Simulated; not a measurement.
# PaAs₃ in the AuCu3-type structure

Method: PBE+U (U_eff = 3 eV on Pa 5f), scalar-relativistic; collinear spin; PAW, 420 eV, Γ-centred 6×6×6 mesh, 0.05 eV Gaussian smearing; PAW files: the program's generated set soft_2.

Space group Pm-3m (No. 221). a = 4.390 Å, b = 4.390 Å, c = 4.390 Å, α = 90.00°, β = 90.00°, γ = 90.00°
```json
{"atom": "Pa", "site": "1a", "symmetry": "m-3m", "x": "0.0000", "y": "0.0000", "z": "0.0000"}
{"atom": "As", "site": "3c", "symmetry": "4/mm.m", "x": "0.0000", "y": "0.5000", "z": "0.5000"}
```

The structure was built from a prototype; whether the compound forms in it isn't claimed.

Magnetic state: ferromagnetic, site spin moments Pa 0.88 μB.

The cell above was scaled in volume, its shape and atoms being fixed by the lattice's symmetry. Energies are counted from the cell above.

```json
{"V (Å³/atom)": "19.992", "ΔE (meV/atom)": "18.67", "P from the stress (GPa)": "5.55"}
{"V (Å³/atom)": "20.310", "ΔE (meV/atom)": "9.39", "P from the stress (GPa)": "3.84"}
{"V (Å³/atom)": "20.733", "ΔE (meV/atom)": "2.06", "P from the stress (GPa)": "1.75"}
{"V (Å³/atom)": "21.156", "ΔE (meV/atom)": "0.00", "P from the stress (GPa)": "-0.12"}
{"V (Å³/atom)": "21.579", "ΔE (meV/atom)": "2.66", "P from the stress (GPa)": "-1.78"}
{"V (Å³/atom)": "22.002", "ΔE (meV/atom)": "9.46", "P from the stress (GPa)": "-3.24"}
{"V (Å³/atom)": "22.637", "ΔE (meV/atom)": "26.19", "P from the stress (GPa)": "-5.16"}
{"V (Å³/atom)": "23.272", "ΔE (meV/atom)": "50.12", "P from the stress (GPa)": "-6.91"}
```

Task: Do the energies and the pressures agree? Compare −ΔE/ΔV between neighbouring points (1 meV/Å³ = 0.1602 GPa) with the mean of their pressures.

Result: 
| interval (Å³/atom) | −ΔE/ΔV (GPa) | mean P (GPa) |
| --- | --- | --- |
| 19.99 to 20.31 | 4.7 | 4.7 |
| 20.31 to 20.73 | 2.8 | 2.8 |
| 20.73 to 21.16 | 0.8 | 0.8 |
| 21.16 to 21.58 | -1.0 | -1.0 |
| 21.58 to 22.00 | -2.6 | -2.5 |
| 22.00 to 22.64 | -4.2 | -4.2 |
| 22.64 to 23.27 | -6.0 | -6.0 |
They differ by 0.06 GPa at most.

Task: What do the two routes give for V0, B0 and B0′?

Result: A third-order Birch–Murnaghan fit of the energies: V0 = 21.12 Å³/atom, B0 = 89 GPa, B0′ = 4.9. A polynomial of P in ln V, with B = −dP/d ln V at P = 0: V0 = 21.13 Å³/atom, B0 = 88 GPa, B0′ = 4.8.

The largest spin moment goes from 0.85 to 0.96 μB along the curve.

B0·V0 = 88.7 GPa × 21.12 Å³ = 11.70 eV/atom sets the scale: near the minimum ΔE ≈ ½ B0 V0 x², with x = V/V0 − 1, and a pressure of 0.9 GPa squeezes the volume by about 1 %. At the ends of the curve: x = −5.4 % predicts 16.7 meV/atom and the run gives 18.7; x = +10.2 % predicts 60.6 meV/atom and the run gives 50.1. Compression costs more and expansion less than the parabola says, since the crystal stiffens as it shrinks; B0′ measures that.

The moment grows with the volume: wider spacing narrows the bands, and exchange then polarises them more fully.

With a Hubbard U or exact exchange the result depends on the state in which the open shell ends, and a lower one can't be excluded. No spin–orbit coupling, a notable omission for heavy elements. Site moments are of spin, integrated over atomic spheres. Outside insulating oxides and halides a U of this size tends to overlocalise the f electrons and swell the cell by several per cent or more; the magnetism that it makes in a metal isn't a prediction either.

Timing: 8 of the runs behind this (inputs of 4 atoms) needed 9.5 to 25 s of wall time each (median 11 s), on 2 threads of Arm Neoverse V1. Launch command: `dft run input.yaml --threads 2 --pin off --max-ram 3072MiB --backend cpu --events-out ev --progress --plain --runs-dir out`. The hosts were shared, and the program was a development build.
